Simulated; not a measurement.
TiP4Si2:
```xyz
7
Lattice="3.5376 0.0000 0.0000 -1.7688 3.0637 0.0000 0.0000 0.0000 45.0000" Properties=species:S:1:pos:R:3 pbc="T T F"
P      0.0000     2.0425    17.8535
Si     1.7688     1.0212    18.8486
P      1.7688     1.0212    21.0750
Ti     0.0000     0.0000    22.5000
P      0.0000     2.0425    23.9250
Si     0.0000     2.0425    26.1514
P      1.7688     1.0212    27.1465
```
Free-standing layer in the xy plane with vacuum along z and no interaction between images.

In-plane strain on the PBE-relaxed layer, atoms relaxed; DFT-PBE with PAW potentials. Strained cells keep their symmetry and size, so buckling under compression is not allowed; words on stability below refer to the unstrained layer.

| strain x / y (%) | ΔE (meV/atom) | tension xx (N/m) | tension yy (N/m) | thickness (Å) | work function (eV) |
|---|---|---|---|---|---|
| -4 / -4 | 34.8 | -9.63 | -9.63 | 9.53 | 4.87 |
| -2 / -2 | 8.5 | -4.53 | -4.53 | 9.41 | 4.99 |
| -1 / 0 | ___ | ___ | ___ | ___ | ___ |
| 0 / 0 | 0.0 | 0.00 | 0.00 | 9.29 | 5.10 |
| 1 / 0 | 0.8 | 1.68 | 0.44 | 9.27 | 5.12 |
| 2 / 2 | ___ | ___ | ___ | ___ | ___ |
| 4 / 4 | 31.5 | 7.59 | 7.59 | 9.09 | 5.24 |

Problem. Complete the blanks.

Solution. 
- 2 / 2, ΔE (meV/atom): 8.1
- 2 / 2, tension xx (N/m): 4.06
- 2 / 2, tension yy (N/m): 4.06
- 2 / 2, thickness (Å): 9.19
- 2 / 2, work function (eV): 5.17
- -1 / 0, ΔE (meV/atom): 0.8
- -1 / 0, tension xx (N/m): -1.70
- -1 / 0, tension yy (N/m): -0.47
- -1 / 0, thickness (Å): 9.32
- -1 / 0, work function (eV): 5.07

Space group P-3m1 (MA2Z4 (octahedral core, outer Z over the far inner Z)-type). The layer was typed in or built on a layer type; whether it exists free-standing was not checked. The PBE relaxation kept the symmetry of its start; its stability against distortions is not shown here. The run is not spin-polarised.

Potentials: the later of the program's two PAW sets.
